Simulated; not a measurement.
# GaN in P4₂/mnm

Space group P4₂/mnm (No. 136); a = 5.468 Å, b = 5.468 Å, c = 3.183 Å, α = 90.00°, β = 90.00°, γ = 90.00°

```
atom  site  symmetry       x       y       z
----  ----  --------  ------  ------  ------
Ga      4g      m.2m  0.1791  0.1791  0.5000
N       4f      m.2m  0.3172  0.3172  0.0000
```

Task: How many optical modes are there at Γ, of which symmetry, and which show in IR and Raman spectra?

Result: Point group 4/mmm, 8 atoms in the primitive cell, 24 modes. Γ = 2A1g + 2A2g + 2B1g + 2B2g + 2Eg + 2A2u + 2B1u + 4Eu. Acoustic: A2u + Eu. IR active: A2u + 3Eu. Raman active: 2A1g + 2B1g + 2B2g + 2Eg. Silent: 2A2g + 2B1u. (Labels as in phonopy's character tables, standard setting.)

The structure was relaxed: r2SCAN, not spin-polarised, no dispersion term. These elements were put into this structure type; it need not be a real phase. By spglib and pymatgen, symprec 0.01 Å.
